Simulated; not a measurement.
Calculated quadrupolar parameters for GePt under strain

The cell is an entry of the Crystallography Open Database (COD), relaxed with PBE at fixed cell and then changed (z compressed by 1 %, ions relaxed).

```
Ge Pt
1.0
     5.73200    0.00000    0.00000
     0.00000    3.70100    0.00000
     0.00000    0.00000    6.02712
Ge Pt
4 4
Cartesian
  4.6867 2.7757 3.5492
  1.0453 0.9252 2.4779
  3.9113 0.9252 0.5357
  1.8207 2.7757 5.4915
  5.7150 2.7757 1.1434
  0.0170 0.9252 4.8837
  2.8830 0.9252 4.1569
  2.8490 2.7757 1.8702
```

Atoms are numbered from 1 in the order listed; like atoms form one site, named after its first atom.

All values are calculated (DFT, PBE, plane waves and PAW, scalar-relativistic, 420 eV cutoff, Γ-centred 8×13×8 k-points, Fermi–Dirac smearing 0.05 eV), not measured.

Conventions: |V_zz| ≥ |V_yy| ≥ |V_xx|, η = (V_xx − V_yy)/V_zz, C_Q = eQV_zz/h.

Ge-73: I = 9/2, Q = -196.0 mb. Nuclear quadrupole moments: year-2017 set (Pyykkö).

Q: What field gradients does the calculation give at each kind of site?

A: 

```tsv
site	atoms (order as listed)	first shell	V_zz (10²¹ V/m²)	η	C_Q (MHz)
Ge	1, 2, 3, 4	6 Pt at 2.49–2.65 Å, 2 Ge at 2.99 Å	6.48	0.99	-30.7
Pt	5, 6, 7, 8	6 Ge at 2.49–2.65 Å, 4 Pt at 2.94–2.96 Å	4.23	0.71	–
```

Pt has no stable isotope with a ground-state quadrupole moment in the table, so no C_Q is given.

The run finds no gap above 0.1 eV (a metal, or nearly one), so the gradients can move by 10 % or more with the k-mesh. Spin–orbit coupling is left out, which by the program's warning shifts gradients at and beside heavy atoms such as Pt by some per cent, and by up to a factor of two. At this changed cell the PBE pressure is 9 GPa. Where η is near 1 the sign of V_zz means little.

The relaxation (3 steps) took 2.4 min of wall time (2.3 min of CPU time) and 1.6 GiB at its peak, on 1 thread of Intel Xeon 6975P-C (Granite Rapids) (x86_64; 16 cores open to the job, memory cap 3.0 GiB, no GPU), a shared host with a load of 0.5 a core.
